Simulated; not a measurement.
Mg3Sb2 (La2O3 or Ni2Al3 type, space group No. 164) at seven volumes, r²SCAN in a plane-wave PAW code, shape and atoms relaxed at each. One row is withheld.

```json
[
 {"V (Å³/atom)": "23.823", "P (GPa)": "5.27"},
 {"V (Å³/atom)": "24.609", "P (GPa)": "3.24"},
 {"V (Å³/atom)": "25.394", "P (GPa)": "1.49"},
 {"V (Å³/atom)": "26.180", "P (GPa)": "0.00"},
 {"V (Å³/atom)": "26.965", "P (GPa)": "-1.28"},
 {"V (Å³/atom)": "27.750", "P (GPa)": "-2.37"},
 {"V (Å³/atom)": "28.536", "P (GPa)": "?"}
]
```

Problem. Fit the shown pressures and predict the withheld one.

Solution. P = (3/2)B₀(x^(7/2) − x^(5/2))[1 + (3/4)(B′ − 4)(x − 1)] with x = (V₀/V)^(2/3). Least squares on the six rows gives V₀ = 26.180 Å³/atom, B₀ = 46.0 GPa, B′ = 4.14. At V = 28.536, x = 0.9442 and P = -3.32 GPa. The run itself gave -3.30 GPa.

Space group P-3m1 (La2O3 or Ni2Al3 type). The cell was relaxed with r²SCAN under the symmetry of its start. Spin–orbit coupling is left out wherever it is not named.

Potentials: the later of the program's two PAW sets.
